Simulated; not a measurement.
HfBN (P6_3/mmc) was relaxed and computed twice (plane waves, PAW), once with PBE and once with r²SCAN.

|  | run 1 | run 2 |
|---|---|---|
| cell | a = b = 3.1633 Å, c = 6.8626 Å, α = β = 90.00°, γ = 120.00° | a = 3.1928 Å, b = 3.1928 Å, c = 6.8479 Å, α = 90.00°, β = 90.00°, γ = 120.00° |
| ΔH_f (eV/atom) | 0.17 | 0.20 |

**Question.** Which run used which functional?

**Answer.** Run 1 is r²SCAN, run 2 is PBE.

Typed or built starts, not in the databases checked: HfBN, P6_3/mmc (Hf on 2a, B on 2c, N on 2d). All cells were relaxed under the symmetry of their starts (and spin orders); stability against distortions was not tested throughout. Named crystals with no word on spin ran without spin polarisation. Spin–orbit coupling is left out wherever it is not named.

Potentials: the earlier of the program's two PAW sets. The files were generated under PBE; for other functionals the program regenerates the frozen cores, and for LDA and PBEsol the local potential too.

The program is a plane-wave DFT code.

Formation energies count from the lowest solids of the elements computed at the same level, not from gases.
